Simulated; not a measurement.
Theory: DFT PBE, scalar-relativistic, plane waves, PAW. All cells share a 420 eV cutoff and Γ-centred k meshes spaced at most about 0.3 Å⁻¹ (about 0.25 or finer for metals, 2π included). No spin polarisation.

Temperature and zero-point effects are left out.

Problem. Which of these relaxed structures of BiTe3 is the lowest in energy?
A.

```
Bi Te
1.0
     3.90353    0.00000    0.00000
     0.00000    3.90353    0.00000
     0.00000    0.00000   10.64255
Bi Te
1 3
Direct
  0.00000 0.00000 0.39209
  0.00000 0.00000 0.97168
  0.50000 0.50000 0.26110
  0.00000 0.00000 0.72761
```

B.

```
Bi Te
1.0
     5.24862    0.00000    0.00000
    -2.62431    4.54544    0.00000
     0.00000    0.00000    8.94569
Bi Te
1 3
Direct
  0.66667 0.33333 0.00000
  0.00000 0.00000 0.00000
  0.66667 0.33333 0.65138
  0.66667 0.33333 0.34862
```

C.

```
Bi Te
1.0
     5.63900    0.00000    0.00000
    -2.81950    4.88352    0.00000
     0.00000    0.00000    5.95266
Bi Te
1 3
Direct
  0.00000 0.00000 0.00000
  0.00000 0.00000 0.50000
  0.33333 0.66667 0.50000
  0.66667 0.33333 0.50000
```

Solution. A. The next of these, B, lies 221 meV/atom higher. Forms: A P4mm; B P-6m2; C P6/mmm. Counting Te atoms around Bi (those within 1.25 times the shortest such distance or 1.15 times the sum of covalent radii; a plus sign parts nearer from farther groups): A has Bi 4+1; B has Bi 5; C has Bi 2. A holds Te–Te pairs (shortest 2.60 Å); B holds Te–Te pairs (shortest 2.71 Å) (bonds between like non-metal atoms; other contacts aren't counted). All come from invented guesses. The lowest form computed isn't among them: it has space group R3m (No. 160), 33.4 Å³/atom, is reached from a Materials Project cell and lies 133 meV/atom below the best shown. Even the lowest of the cells shown lies +0.18 eV/atom against the elements.

Weakly bound directions are ill-defined at this level, which has no dispersion term (P4mm), and this can change margins and order among such cells. Spin–orbit coupling, which can matter for Bi and Te, is left out. In P4mm, P-6m2, P6/mmm an odd number of electrons in the primitive cell allows no gap without spin; a larger cell or a magnetic state could open one. Cells relaxed within their symmetry can be saddle points. Some structure types and database cells were kept out of the candidates from the start, so a known form may be missing.
